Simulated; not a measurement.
TiNi3:
```cif
data_Ni12Ti4
_chemical_formula_sum 'Ti4 Ni12'
_space_group_name_H-M_alt 'P63/mmc'
_space_group_IT_number 194
_space_group_name_Hall '-P 6c 2c'
_cell_length_a 5.05229
_cell_length_b 5.05229
_cell_length_c 8.23921
_cell_angle_alpha 90.000
_cell_angle_beta 90.000
_cell_angle_gamma 120.000
loop_
_atom_site_label
_atom_site_type_symbol
_atom_site_symmetry_multiplicity
_atom_site_Wyckoff_symbol
_atom_site_fract_x
_atom_site_fract_y
_atom_site_fract_z
_atom_site_occupancy
Ti1 Ti 2 c 0.33333 0.66667 0.25000 1
Ti2 Ti 2 a 0.00000 0.00000 0.00000 1
Ni1 Ni 6 g 0.50000 0.50000 0.50000 1
Ni2 Ni 6 h 0.34439 0.17220 0.25000 1
```

Relaxed at zero pressure with r²SCAN (plane waves, PAW).

The volume is raised by 9 % and shape and atoms relax at that volume. What pressure results, and how do the axes share the change?

-15.1 GPa; a 2.9 %, b 2.9 %, c 2.9 %; the energy rises by 52 meV/atom.

Give the new structure.


Space group P6₃/mmc (No. 194); a = b = 5.2008 Å, c = 8.4751 Å, α = β = 90.00°, γ = 120.00°

| atom | site | symmetry | x | y | z |
|---|---|---|---|---|---|
| Ti | 2c | -6m2 | 0.3333 | 0.6667 | 0.2500 |
| Ti | 2a | -3m. | 0.0000 | 0.0000 | 0.0000 |
| Ni | 6g | .2/m. | 0.5000 | 0.5000 | 0.5000 |
| Ni | 6h | mm2 | 0.3455 | 0.1728 | 0.2500 |

The phase is kept; no other phase was compared at this pressure.

Space group P6_3/mmc. The first step of the workflow began from a Materials Project structure, measured or hypothetical; the Crystallography Open Database files this formula in space group No. 194, but the cells were not matched. Whether it is the stable phase at ambient conditions was not checked. Symmetry was held in the r²SCAN relaxation; whether a distortion lowers the energy is not shown. The run is not spin-polarised. Axis ratios of metals converge slowly with the k-mesh, so a and c are less sure than the volume.

Potentials: the later of the program's two PAW sets.
